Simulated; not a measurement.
Input file for the program:

Input:
```yaml
crystal:
  lattice:
    - [3.0964546036, 0.0, 0.0]
    - [-1.5482273018, 2.6816083484, 0.0]
    - [0.0, 0.0, 6.0075593239]
  atoms:
    - { symbol: V, position: [0.0, 0.0, 0.0] }
    - { symbol: V, position: [0.0, 0.0, 0.5] }
    - { symbol: S, position: [0.6666666667, 0.3333333333, 0.25] }
    - { symbol: S, position: [0.3333333333, 0.6666666667, 0.75] }
kpoints:
  mp_grid: { grid: [15, 15, 7] }
basis: { xc_grid: 2 }
hamiltonian:
  xc: lda
  pseudopotentials: { kind: paw }
scf:
  occupations: { method: gaussian, width: 0.05 }
relax:
  f_tol: 0.002
  max_steps: 60
  cell: { stress_tol: 0.015 }
output: { eigenvalues: true }
```

Output (shortened):

```
Pseudopotential: V, paw, valence charge 13
Pseudopotential: S, paw, valence charge 6
Functional definition: SPW92
Crystal: 4 atoms, lattice volume = 49.884 Å³
Basis set: ecut = 420 eV, 969 PW (Γ), exchange–correlation on 48×48×90 points (8 copies of the dense FFT grid, shifted against one another)
Bands: 23, of which v1, the nominal top of the filled ones, is band 19 counted from 1 (18 counted from 0)
Symmetry: 24 space group operations
Space group: P63/mmc (ITA 194), of the structure as read, at distance tolerance 3.7e-5 Å
k-points: 108 of 1575
SCF iter   1: F=—  HF=-7464.380887 eV  |F-HF|=—  |Δ(HF+E_count)|=         —  Δρ=7.62e-3  dr2=1.87e-2  ethr=1.77e-3  ⟨swp⟩=5.4  Hψ=10195  notcnv=0
preconditioner: auto → Kerker (q_TF=auto, 2.607 Å⁻¹)
SCF iter   2: F=—  HF=-7464.376870 eV  |F-HF|=—  |Δ(HF+E_count)|=   4.02e-3  Δρ=4.44e-3  dr2=6.42e-3  ethr=4.92e-5  ⟨swp⟩=1.1  Hψ=3361  notcnv=0
SCF iter   3: F=—  HF=-7464.374974 eV  |F-HF|=—  |Δ(HF+E_count)|=   1.90e-3  Δρ=3.84e-4  dr2=6.41e-5  ethr=1.69e-5  ⟨swp⟩=2.4  Hψ=3631  notcnv=0
SCF iter   4: F=—  HF=-7464.374955 eV  |F-HF|=—  |Δ(HF+E_count)|=   1.92e-5  Δρ=1.26e-4  dr2=6.18e-6  ethr=1.69e-7  ⟨swp⟩=2.2  Hψ=3590  notcnv=0
SCF iter   5: F=—  HF=-7464.374953 eV  |F-HF|=—  |Δ(HF+E_count)|=   1.58e-6  Δρ=3.30e-5  dr2=6.18e-7  ethr=1.63e-8  ⟨swp⟩=2.4  Hψ=3794  notcnv=0
SCF iter   6: F=-7464.374953 eV  HF=-7464.374953 eV  |F-HF|=4.59e-8  |Δ(HF+E_count)|=   1.15e-7  Δρ=1.10e-5  dr2=5.23e-8  ethr=2.63e-10  ⟨swp⟩=5.3  Hψ=10204  notcnv=0
SCF 1 converged in 6 iterations: F = -7464.374953 eV  dr2 = 5.23e-8
relax step   1: F+E_penalty+E_count = -7464.37495284 eV  Δ(F+E_penalty+E_count) = +0.000e0 eV  max|allowed force component| = 3.932e-17 eV/Å  Δτ_max = 0.0000 Å  P = -0.051 GPa  Ω = 49.884 Å³  (6 SCF iters, dr2 threshold 1.00e-7 eV, accepted)
Crystal: 4 atoms, lattice volume = 49.854 Å³
iter 1 solved again at ethr=9.93e-8 eV; its pass at ethr=3.10e-3 eV (dr2=3.77e-5 eV) is discarded
SCF iter   1: F=—  HF=-7464.375007 eV  |F-HF|=—  |Δ(HF+E_count)|=         —  Δρ=2.51e-4  dr2=3.75e-5  ethr=9.93e-8  ⟨swp⟩=2.1  Hψ=14057  notcnv=0
preconditioner: auto → Kerker (q_TF=auto, 2.608 Å⁻¹)
SCF iter   2: F=—  HF=-7464.374997 eV  |F-HF|=—  |Δ(HF+E_count)|=   9.99e-6  Δρ=1.30e-4  dr2=1.31e-5  ethr=9.87e-8  ⟨swp⟩=1.2  Hψ=2527  notcnv=0
SCF iter   3: F=—  HF=-7464.374991 eV  |F-HF|=—  |Δ(HF+E_count)|=   5.36e-6  Δρ=3.72e-5  dr2=1.03e-6  ethr=3.46e-8  ⟨swp⟩=2.0  Hψ=3504  notcnv=0
SCF iter   4: F=—  HF=-7464.374991 eV  |F-HF|=—  |Δ(HF+E_count)|=   3.99e-7  Δρ=1.20e-5  dr2=6.10e-8  ethr=2.71e-9  ⟨swp⟩=2.0  Hψ=3641  notcnv=0
iter 5 did not close the SCF: its close was put off for the readings that it lacked (scf_convergence_deferred on its scf_iter line)
SCF iter   5: F=-7464.374991 eV  HF=-7464.374991 eV  |F-HF|=5.79e-10  |Δ(HF+E_count)|=   1.31e-8  Δρ=4.11e-6  dr2=3.99e-9  ethr=1.61e-10  ⟨swp⟩=2.3  Hψ=3652  notcnv=0
SCF iter   6: F=-7464.374991 eV  HF=-7464.374991 eV  |F-HF|=1.82e-11  |Δ(HF+E_count)|=  1.64e-10  Δρ=5.17e-7  dr2=8.82e-11  ethr=1.05e-11  ⟨swp⟩=2.0  Hψ=6297  notcnv=0
SCF 2 converged in 6 iterations: F = -7464.374991 eV  dr2 = 8.82e-11
relax step   2: F+E_penalty+E_count = -7464.37499093 eV  Δ(F+E_penalty+E_count) = -3.810e-5 eV  max|allowed force component| = 7.401e-17 eV/Å  Δτ_max = 0.0000 Å  P = +0.003 GPa  Ω = 49.854 Å³  energy of the carried Pulay correction = +1.050e-5 eV  (6 SCF …
Crystal: 4 atoms, lattice volume = 49.863 Å³
iter 1 solved again at ethr=1.33e-8 eV; its pass at ethr=3.10e-3 eV (dr2=5.05e-6 eV) is discarded
SCF iter   1: F=—  HF=-7464.375004 eV  |F-HF|=—  |Δ(HF+E_count)|=         —  Δρ=9.27e-5  dr2=5.05e-6  ethr=1.33e-8  ⟨swp⟩=2.1  Hψ=14041  notcnv=0
preconditioner: auto → Kerker (q_TF=auto, 2.608 Å⁻¹)
SCF iter   2: F=—  HF=-7464.375003 eV  |F-HF|=—  |Δ(HF+E_count)|=   1.35e-6  Δρ=4.77e-5  dr2=1.75e-6  ethr=1.33e-8  ⟨swp⟩=1.1  Hψ=2501  notcnv=0
SCF iter   3: F=—  HF=-7464.375002 eV  |F-HF|=—  |Δ(HF+E_count)|=   7.18e-7  Δρ=1.30e-5  dr2=1.30e-7  ethr=4.60e-9  ⟨swp⟩=2.0  Hψ=3500  notcnv=0
iter 4 did not close the SCF: its close was put off for the readings that it lacked (scf_convergence_deferred on its scf_iter line)
SCF iter   4: F=-7464.375002 eV  HF=-7464.375002 eV  |F-HF|=5.33e-9  |Δ(HF+E_count)|=   5.14e-8  Δρ=4.34e-6  dr2=7.68e-9  ethr=3.42e-10  ⟨swp⟩=2.0  Hψ=3628  notcnv=0
iter 5 did not close the SCF: its close was put off for the readings that it lacked (scf_convergence_deferred on its scf_iter line)
SCF iter   5: F=-7464.375002 eV  HF=-7464.375002 eV  |F-HF|=9.28e-11  |Δ(HF+E_count)|=   1.54e-9  Δρ=1.49e-6  dr2=5.24e-10  ethr=2.02e-11  ⟨swp⟩=2.4  Hψ=3767  notcnv=0
SCF iter   6: F=-7464.375002 eV  HF=-7464.375002 eV  |F-HF|=1.82e-12  |Δ(HF+E_count)|=  2.36e-11  Δρ=2.01e-7  dr2=1.32e-11  ethr=1.38e-12  ⟨swp⟩=1.1  Hψ=5676  notcnv=0
SCF 3 converged in 6 iterations: F = -7464.375002 eV  dr2 = 1.32e-11
relax step   3: F+E_penalty+E_count = -7464.37500223 eV  Δ(F+E_penalty+E_count) = -1.129e-5 eV  max|allowed force component| = 7.517e-17 eV/Å  Δτ_max = 0.0000 Å  P = -0.006 GPa  Ω = 49.863 Å³  energy of the carried Pulay correction = +7.462e-6 eV  (6 SCF …
Crystal: 4 atoms, lattice volume = 49.863 Å³
iter 1 solved again at ethr=3.58e-8 eV; its pass at ethr=3.10e-3 eV (dr2=1.36e-5 eV) is discarded
SCF iter   1: F=—  HF=-7464.374999 eV  |F-HF|=—  |Δ(HF+E_count)|=         —  Δρ=9.74e-7  dr2=6.24e-11  ethr=3.58e-8  ⟨swp⟩=3.2  Hψ=17264  notcnv=0
preconditioner: auto → Kerker (q_TF=auto, 2.608 Å⁻¹)
SCF iter   2: F=—  HF=-7464.374994 eV  |F-HF|=—  |Δ(HF+E_count)|=   4.25e-6  Δρ=6.10e-7  dr2=6.37e-11  ethr=1.00e-12  ⟨swp⟩=3.1  Hψ=6179  notcnv=0
SCF iter   3: F=—  HF=-7464.374994 eV  |F-HF|=—  |Δ(HF+E_count)|=  1.55e-11  Δρ=2.49e-7  dr2=8.14e-12  ethr=1.00e-12  ⟨swp⟩=1.0  Hψ=2484  notcnv=0
iter 4 did not close the SCF: its close was put off for the readings that it lacked (scf_convergence_deferred on its scf_iter line)
SCF iter   4: F=-7464.374994 eV  HF=-7464.374994 eV  |F-HF|=1.82e-12  |Δ(HF+E_count)|=  1.82e-12  Δρ=2.77e-8  dr2=3.45e-13  ethr=1.00e-12  ⟨swp⟩=1.0  Hψ=2484  notcnv=0
iter 5 did not close the SCF: its close was put off for the readings that it lacked (scf_convergence_deferred on its scf_iter line)
SCF iter   5: F=-7464.374994 eV  HF=-7464.374994 eV  |F-HF|=2.73e-12  |Δ(HF+E_count)|=  1.82e-12  Δρ=1.05e-8  dr2=7.33e-14  ethr=1.00e-12  ⟨swp⟩=1.0  Hψ=2484  notcnv=0
iter 6 did not close the SCF: its close was put off for the readings that it lacked (scf_convergence_deferred on its scf_iter line)
SCF iter   6: F=-7464.374994 eV  HF=-7464.374994 eV  |F-HF|=3.64e-12  |Δ(HF+E_count)|=  3.64e-12  Δρ=3.33e-9  dr2=4.97e-15  ethr=1.00e-12  ⟨swp⟩=1.0  Hψ=2484  notcnv=0
iter 7 did not close the SCF: its close was put off for the readings that it lacked (scf_convergence_deferred on its scf_iter line)
SCF iter   7: F=-7464.374994 eV  HF=-7464.374994 eV  |F-HF|=1.82e-12  |Δ(HF+E_count)|=  3.64e-12  Δρ=6.37e-10  dr2=1.67e-16  ethr=1.00e-12  ⟨swp⟩=1.0  Hψ=2484  notcnv=0
SCF iter   8: F=-7464.374994 eV  HF=-7464.374994 eV  |F-HF|=0.00e0  |Δ(HF+E_count)|=    0.00e0  Δρ=1.78e-10  dr2=1.34e-17  ethr=1.00e-12  ⟨swp⟩=1.2  Hψ=5434  notcnv=0
SCF 4 converged in 8 iterations: F = -7464.374994 eV  dr2 = 1.34e-17
relax step   4: F+E_penalty+E_count = -7464.37499440 eV  Δ(F+E_penalty+E_count) = +7.826e-6 eV  max|allowed force component| = 3.816e-17 eV/Å  Δτ_max = 0.0000 Å  P = -0.007 GPa  Ω = 49.863 Å³  stress off target by 7.84e-3 GPa  SCF on the basis re-selected at …
basis re-selected at this cell: Δ(F+E_penalty+E_count) = +7.826e-6 eV, ΔP =  0.000 GPa vs the last step
the relaxation is at rest under the 24 symmetry operations that the run kept from its start: a minimum is not shown …
SCF converged after 8 iterations
Stability not checked: this state was not tested for a lower state beside it, because too few of the mixer's solves of this state at the end of the SCF gave a …
Free energy (F): -7464.374994 eV
Harris-Foulkes:  -7464.374994 eV  (|F-HF|=0.00e0)
Internal energy: -7464.371321 eV  (E = F + TS)
E sigma→0 (E₀):  -7464.373158 eV
Entropy (-TS):   -0.003673 eV (-0.918 meV/atom)
Fermi energy:    16.287784 eV
--- Per-component energies (eV) ---
  E_band       = -231.628334
  E_kinetic    = 905.144022
  E_local      = -2191.637007  (includes V_loc(G=0)·N_el)
  E_nonlocal   = -21.742239
  E_hartree    = 1002.184150
  E_xc         = -458.218194
  E_vxc        = -514.503310  (∫ρ·V_xc dr)
  E_paw        = -3264.068503  (= ΣΔE_a)
  E_vpaw       = -413.258602  (= ΣTr[D̂ρ^β])
  E_aug_tail   = 0.000501  (compensation charges beyond the density's cutoff)
  E_ewald      = -3437.032747
  E_core_change = 0.998695  (= ΣΔE_core)
  E_smearing   = -0.003673  (= −TS)
  E_closure    =  0.000000  (closes the sum)
  Σ components = -7464.374994   (vs F -7464.374994, Δ=0.00e0)
  [band-id]    e_kinetic+e_local+e_nonlocal+2·e_hartree+e_vxc+e_vpaw+e_augmentation_tail = -231.628334   (vs E_band -231.628334, Δ=1.46e-7)
--- Forces (eV/Å), atoms counted from 1 ---
  atom   1  V      0.00000000     0.00000000     0.00000000
  atom   2  V      0.00000000     0.00000000     0.00000000
  atom   3  S      0.00000000     0.00000000     0.00000000
  atom   4  S      0.00000000     0.00000000     0.00000000
  max |Σ_I F_I| component: 1.85e-17 eV/Å
--- Stress (GPa, compression-positive) ---
       -0.005975       0.000000       0.000000
        0.000000      -0.005975       0.000000
        0.000000       0.000000      -0.007841
  P = ⅓ Tr σ = -0.0066 GPa (-0.066 kbar)
--- Band table (eV; the first three rows and the last of 108) ---
  k-point 0: bands = ["-47.6699", "-47.6506", "-22.1096", "-21.8828", "-21.7840", "-21.7840", "-21.7635", "-21.7635", "-0.6393", "1.1185", "7.3381", "11.8555", "11.8555", "12.9614", "13.0843", "14.9849", "14.9849", "15.0628", "15.0628", "15.3301", "15.3301", …
  k-point 1: bands = ["-47.6690", "-47.6516", "-22.0985", "-21.8942", "-21.7830", "-21.7830", "-21.7645", "-21.7645", "-0.5723", "0.9979", "7.5559", "11.9262", "11.9262", "12.0949", "13.8316", "14.2497", "14.2497", "15.3806", "15.3806", "15.7885", "15.7885", …
  k-point 2: bands = ["-47.6663", "-47.6543", "-22.0675", "-21.9261", "-21.7801", "-21.7801", "-21.7674", "-21.7674", "-0.3772", "0.6899", "8.1523", "11.0708", "12.1367", "12.1367", "13.5526", "13.5526", "14.5569", "15.5260", "15.5260", "16.1490", "16.1490", …
  k-point 107: bands = ["-47.6349", "-47.6309", "-21.9694", "-21.9258", "-21.9258", "-21.9256", "-21.9174", "-21.9174", "2.1667", "2.1667", "8.9367", "8.9367", "9.3943", "9.8644", "10.4345", "10.4345", "15.0647", "15.0647", "16.9428", "17.1559", "17.3127", "17.3127", "17.7765"]
--- Relaxed structure (3 steps of the walk, 3 accepted, 1 SCFs on fresh bases) ---
  F+E_penalty+E_count = -7464.37499440 eV   max|allowed force component| = 3.816e-17 eV/Å   (the final SCF, on the basis selected at the relaxed cell)
  cell:  # Å, volume = 49.8626 Å³
    - [3.0947414557995923, 0.0, 0.0]
    - [-1.5473707278997961, 2.6801247188672828, 0.0]
    - [0.0, 0.0, 6.011675432961918]
  atoms:
    - { symbol: V, position: [0.0, 0.0, 0.0] }
    - { symbol: V, position: [0.0, 0.0, 0.5000000000000001] }
    - { symbol: S, position: [0.6666666666666667, 0.33333333333333337, 0.25000000000000006] }
    - { symbol: S, position: [0.33333333333333337, 0.6666666666666667, 0.7500000000000001] }
```

Cost: around 23 core-seconds (rough) on shared cores.

Space group P6_3/mmc (NiAs type). The first step of the workflow began from a Materials Project structure, measured or hypothetical; the Crystallography Open Database files this formula in space group No. 194, but the cells were not matched. Whether it is the stable phase at ambient conditions was not checked. Symmetry was held in the LDA relaxation; its stability against distortions is not shown here. No spin polarisation was allowed.

Potentials: the later of the program's two PAW sets.

The program is a plane-wave DFT code.
